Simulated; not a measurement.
Ti2NOS:
```xyz
5
Lattice="3.0794 0.0000 0.0000 -1.5397 2.6669 0.0000 0.0000 0.0000 36.0000" Properties=species:S:1:pos:R:3 pbc="T T F"
O      0.0000     0.0000    15.5337
Ti     0.0000     1.7779    16.4386
N      1.5397     0.8890    17.6824
Ti     0.0000     0.0000    18.8912
S      0.0000     1.7779    20.4663
```
The layer is periodic in x and y and isolated along z.

Relaxed with PBE.

Question: All from the unnamed program at the PBE level (PAW), unless another level is named. Give the highest zone-centre frequency.

Answer: 571 cm^-1.

Question: Predict the dynamical stability at Γ.

Answer: no clearly imaginary mode.

Space group P3m1 (Janus MXene-type). The layer was typed in or built on a layer type; whether it exists free-standing was not checked. Symmetry was held in the PBE relaxation. The workflow began spin-polarised and lost its moments. As this level gives no gap, phonon frequencies hold no LO–TO term and depend on the k-mesh and smearing (Fermi–Dirac, 0.1 eV here).

Potentials: the later of the program's two PAW sets.
